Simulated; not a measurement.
Ge3N4:
```xyz
14
Lattice="0.0000 4.1077 4.1077 4.1077 0.0000 4.1077 4.1077 4.1077 0.0000" Properties=species:S:1:pos:R:3 pbc="T T T"
Ge     5.1347     5.1347     5.1347
Ge     5.1347     3.0808     3.0808
Ge     3.0808     5.1347     3.0808
Ge     3.0808     3.0808     5.1347
Ge     2.0539     2.0539     2.0539
Ge     0.0000     0.0000     0.0000
N      7.1220     7.1220     7.1220
N      7.1220     5.2012     5.2012
N      5.2012     7.1220     5.2012
N      5.2012     5.2012     7.1220
N      3.1473     3.1473     3.1473
N      3.1473     5.0681     5.0681
N      5.0681     3.1473     5.0681
N      5.0681     5.0681     3.1473
```

Relaxed with r²SCAN.

Task: Map the electron localisation function on the plane through (0.625, 0.625, 0.625) spanned by u = [1, 0, 0] and v = [-1, 1, 1] in lattice vectors, from the unnamed program at the r²SCAN level (PAW).

Result: x is the fraction of u, y of v (the angle between them is 90°; rows are the nearest grid lines); atoms in the plane: Ge at (0.00, 0.00), Ge at (0.50, 0.00), Ge at (0.25, 0.62), Ge at (0.75, 0.38), N at (0.48, 0.24), N at (0.02, 0.24), N at (0.52, 0.76), N at (0.98, 0.76).
```
|200122111222100201222111221002|
|001222111122210012221111222100|
|222221111122222222211001122222|
|776421000013567765310000124677|
|999863100147999998752101368999|
|158985322478973137874213688511|
|048985322479972027985213798510|
|899864222357998889974112589988|
|886431000024578876531001246778|
|333321000013333321000000001123|
|122232100123221100000000000011|
|001222333322110000111222110000|
|000011222111000011223333222100|
|110000000000001122321001232221|
|321100000000123333310000123333|
|877642100135678875420000134688|
|889985211479988899753222468998|
|015897312589720279974223589840|
|115886312478731379874223589851|
|999863101257899999741001368999|
|776421000013567765310000124677|
|222221100112222222221111122222|
|001222111122210012221111222100|
|200122111222100201222111221002|
```
Scale: ten equal steps from -0.023 (start of '0') to 0.860 (end of '9'), in the order '0123456789'; x runs from 0.000 to 1.00, y from 0.000 (bottom) to 1.00 (top).

The density is the valence pseudo-density with augmentation charge, so density and ELF within about 1 Å of a nucleus are not all-electron values.

Space group Fd-3m. Symmetry was held in the r²SCAN relaxation.

Potentials: the later of the program's two PAW sets.
